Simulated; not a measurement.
CdSnN₂:
```cif
data_Cd3N6Sn3
_chemical_formula_sum 'Cd3 Sn3 N6'
_space_group_name_H-M_alt 'R-3m :H'
_space_group_IT_number 166
_space_group_name_Hall '-R 3 2"'
_cell_length_a 3.25015
_cell_length_b 3.25015
_cell_length_c 16.57755
_cell_angle_alpha 90.000
_cell_angle_beta 90.000
_cell_angle_gamma 120.000
loop_
_atom_site_label
_atom_site_type_symbol
_atom_site_symmetry_multiplicity
_atom_site_Wyckoff_symbol
_atom_site_fract_x
_atom_site_fract_y
_atom_site_fract_z
_atom_site_occupancy
Cd1 Cd 3 a 0.00000 0.00000 0.00000 1
Sn1 Sn 3 b 0.00000 0.00000 0.50000 1
N1 N 6 c 0.00000 0.00000 0.23880 1
```
(The calculation used a cell of 4 atoms; values per cell refer to that cell.)

Relaxed with PBEsol.

Question: Decompose the optical modes at the zone centre into irreducible representations, and say which are infrared and Raman allowed.

Answer: Point group -3m: Γ_opt = A1g + 2A2u + Eg + 2Eu. Infrared: A2u, Eu. Raman: A1g, Eg.

Question: Assign frequencies (DFPT, DFT-PBEsol with PAW potentials).

Answer: Eu 83, A2u 197, Eg 299, Eu 303, A2u 379, A1g 527 cm⁻¹.

The start of the workflow was typed in or built on a structure type; neither database checked (COD, Materials Project) lists it. Whether it is the stable phase at ambient conditions was not checked. The PBEsol relaxation kept the symmetry of its start; of distortions, only those at the zone centre were tested. Its formation energy is positive at this level, so the cell may be metastable or incomplete. As this level gives no gap, phonon frequencies hold no LO–TO term and depend on the k-mesh and smearing (Fermi–Dirac, 0.1 eV here). Spin–orbit coupling is left out wherever it is not named.

Potentials: the earlier of the program's two PAW sets. The files were generated under PBE; for other functionals the program regenerates the frozen cores, and for LDA and PBEsol the local potential too.
